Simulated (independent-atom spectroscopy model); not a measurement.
X-ray reflectivity of TiN / Si

Model calculation of the specular X-ray reflectivity by Parratt recursion with Névot-Croce roughness and Henke factors; no beam divergence or background; θ is the grazing angle of incidence, not 2θ. Photon energy 17479.3 eV; layers from the top.

| layer | density (g/cm³) | thickness (nm) | roughness of its top (nm) |
| --- | --- | --- | --- |
| TiN | 4.52 | 2.05 | 0.59 |
| Si | 2.33 | substrate | 0.49 |

```
θ (°)  log₁₀ R
  0.1    -0.03
 0.15    -1.36
  0.2    -1.83
 0.25    -2.16
  0.3    -2.43
 0.35    -2.68
  0.4    -2.92
 0.45    -3.15
  0.5    -3.39
 0.55    -3.63
  0.6    -3.88
 0.65    -4.16
  0.7    -4.45
 0.75    -4.77
  0.8    -5.13
 0.85    -5.53
  0.9    -6.02
 0.95    -6.64
    1    -7.32
 1.05    -7.26
  1.1    -7.00
 1.15    -6.90
  1.2    -6.90
 1.25    -6.96
  1.3    -7.06
 1.35    -7.20
  1.4    -7.38
 1.45    -7.58
  1.5    -7.80
 1.55    -8.05
  1.6    -8.32
 1.65    -8.62
  1.7    -8.93
```

The reflectivity stays below one half from 0.15° on. Away from its ends the grid shows 1 minimum deeper than 0.02 in log₁₀ R, and log₁₀ R is -8.9 at 1.7°.
